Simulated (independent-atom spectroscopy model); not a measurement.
## Ion backscattering of Eu₂CuS₃

Material: Eu₂CuS₃, density 5.81 g/cm³ (from a DFT-relaxed cell). Calculated for a thin film: kinematic factor at the mean atomic weight, Rutherford cross section in the laboratory frame with L'Ecuyer screening, area = atoms × cross section. Energy loss, isotope splitting and nuclear resonances are left out, resolution is ideal, and atoms about as light as the ion give no peak.

Conditions: 0.3 MeV ¹H ions, scattering angle 160°.

```csv
energy (keV),assignment,relative intensity,kinematic factor,cross section (b/sr)
265.6,S,10.0,0.8852,3.89
282.1,Cu,10.9,0.9404,12.7
292.4,Eu,100.0,0.9746,58.3
```

Task: How do the shares of the listed intensity compare with the atomic fractions?

Result: Eu: 82.7 % of the intensity, 33.3 % of the atoms; Cu: 9.0 % of the intensity, 16.7 % of the atoms; S: 8.3 % of the intensity, 50.0 % of the atoms. The Rutherford cross section grows roughly as Z².
